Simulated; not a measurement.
WO3:
```yaml
crystal:
  lattice:
    - [2.70204, -2.70791, 0.00000]
    - [2.70204, 2.70791, 0.00000]
    - [0.00000, 0.00000, 7.42489]
  atoms:
    - { symbol: W, position: [0.55661, 0.44339, 0.75000] }
    - { symbol: W, position: [0.44339, 0.55661, 0.25000] }
    - { symbol: O, position: [0.50000, 0.50000, 0.50000] }
    - { symbol: O, position: [0.50000, 0.50000, 0.00000] }
    - { symbol: O, position: [0.47937, 0.02003, 0.25000] }
    - { symbol: O, position: [0.52063, 0.97997, 0.75000] }
    - { symbol: O, position: [0.02003, 0.47937, 0.75000] }
    - { symbol: O, position: [0.97997, 0.52063, 0.25000] }
```

Tensor components refer to the Cartesian frame of this cell.

Problem. Give the high-frequency dielectric tensor and the Born effective charge tensors of the independent atoms from DFPT, LDA in a plane-wave PAW code.

Solution. 
ε∞:
```
5.92  0.00  0.00
0.00  5.44  0.00
0.00  0.00  7.23
```
Z* of atom 1 (W), rows: field, columns: displacement, in e:
```
 9.16   0.00   0.00
 0.00   7.98   0.00
 0.00   0.00  11.31
```
Z* of atom 3 (O), rows: field, columns: displacement, in e:
```
-1.14   0.00   0.00
 0.00  -1.28   0.50
 0.00   1.38  -8.40
```
Z* of atom 5 (O), rows: field, columns: displacement, in e:
```
-4.01  -2.69   0.00
-2.48  -3.35   0.00
 0.00   0.00  -1.46
```

Space group Cmcm. The first step of the workflow began from a Materials Project structure, measured or hypothetical; the Crystallography Open Database copy checked does not list it. COD files the formula under space group No. 2, 14, 62, 129, 130, 191, so this cell is another polymorph or a model. Its standing as an ambient phase is unchecked. Symmetry was held in the LDA relaxation; phonons on a q-mesh show weakly imaginary modes. The run is not spin-polarised. No Hubbard U is applied. Spin–orbit coupling is left out wherever it is not named.

Potentials: the later of the program's two PAW sets.
